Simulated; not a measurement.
**Is this GeAs5 stable against decomposition?**

Level of theory: DFT PBE, scalar-relativistic, plane waves, PAW. All cells share a 420 eV cutoff and Γ-centred k meshes spaced at most about 0.3 Å⁻¹ (about 0.25 or finer for metals, 2π included). No spin polarisation.

Energies over the elements count from the elements' standard structures at the same level, with no fitted energy shifts.

These are static total energies at zero pressure. Weakly bound directions are ill-defined at this level, which has no dispersion term (GeAs2 Pbam). In GeAs5 P6/mmm an odd number of electrons in the primitive cell allows no gap without spin; a larger cell or a magnetic state could open one. The reference form of As is held partly by dispersion forces, which this level lacks.

The competitors are the elements and 4 reference phases of this chemical system (from databases or known types: Ge3As4, GeAs, GeAs2, GeAs3), relaxed at the same level; other known phases may be missing.

The candidate was reached from: SrAg5 type (P6/mmm).

```xyz
6
Lattice="5.4080 0.0000 0.0000 -2.7040 4.6835 0.0000 0.0000 0.0000 5.0497" Properties=species:S:1:pos:R:3 pbc="T T T"
Ge    0.0000    0.0000    0.0000
As    0.0000    3.1223    0.0000
As    2.7040    1.5612    0.0000
As    2.7040    0.0000    2.5248
As    1.3520    2.3417    2.5248
As   -1.3520    2.3417    2.5248
```

Question: Is it stable, and against what?

Answer: Not stable. Its formation energy is 0.557 eV/atom. The lowest competing mixture at this composition is this:

| phase | space group | source | share of atoms | ΔE_f (eV/atom) |
| --- | --- | --- | --- | --- |
| As | - | element | 0.5000 | -0.0010 |
| GeAs2 | Pbam (No. 55) | Materials Project | 0.5000 | -0.053 |

The lowest database cell of As (-0.0010) lies slightly below the reference, hence the non-zero entry.

The mixture lies at -0.027 eV/atom, and the candidate lies 0.58 eV/atom above it. The candidate matches no cell in the subsets of the Crystallography Open Database and the Materials Project at hand. A phase this far over the hull is unlikely to be made. It has the CaCu5 type.
